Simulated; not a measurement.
SmF: balancing the decomposition

Method: DFT PBE, scalar-relativistic, plane waves, PAW, and for the lanthanide a 4f-in-core norm-conserving potential. All cells share a 690 eV cutoff and Γ-centred k meshes spaced at most about 0.3 Å⁻¹ (about 0.25 or finer for metals, 2π included). No spin polarisation.

The zero of energy is the elements' standard structures at the same level (F₂ as a molecule); no fitted shifts are applied.

These are static total energies at zero pressure.

A trial structure of SmF (reached from: a relaxed cell, shaken at random and relaxed again; relaxed: space group Cmmm (No. 65), a = 3.076 Å, b = 7.010 Å, c = 3.929 Å) has a formation energy of -2.235 eV/atom. At its composition the lowest mixture among the elements and 1 reference phase computed alike (others may be missing) consists of these:

```csv
phase,source,ΔE_f (eV/atom)
Sm (solid),element,0.000
SmF3 (Pnma),Materials Project,-4.108
```

**Question.** Write the balanced decomposition and find its energy per atom, per formula unit and per mole of formula units.

**Answer.** Balancing Sm and F gives 3 SmF → 2 Sm + SmF3. The left side holds 6 atoms, and the products take 2/6 (Sm) and 4/6 (SmF3) of them. The mixture therefore lies at 2/6 × (0.000) + 4/6 × (-4.108) = -2.739 eV/atom. The reaction energy is -2.739 − (-2.235) = -0.504 eV/atom. Times 2 atoms that is -1.008 eV per SmF, and times 96.485 it is -97 kJ per mole of SmF. Decomposition is downhill, so the trial structure is unstable against this mixture.

The lanthanide is trivalent by construction, without f bands, f moments or other valences. The reference runs of the other elements, and any phases without the lanthanide, used 420 eV, which shifts energies against them by under 10 meV/atom. The lanthanide's reference is the lowest of its hcp, dhcp and fcc cells.
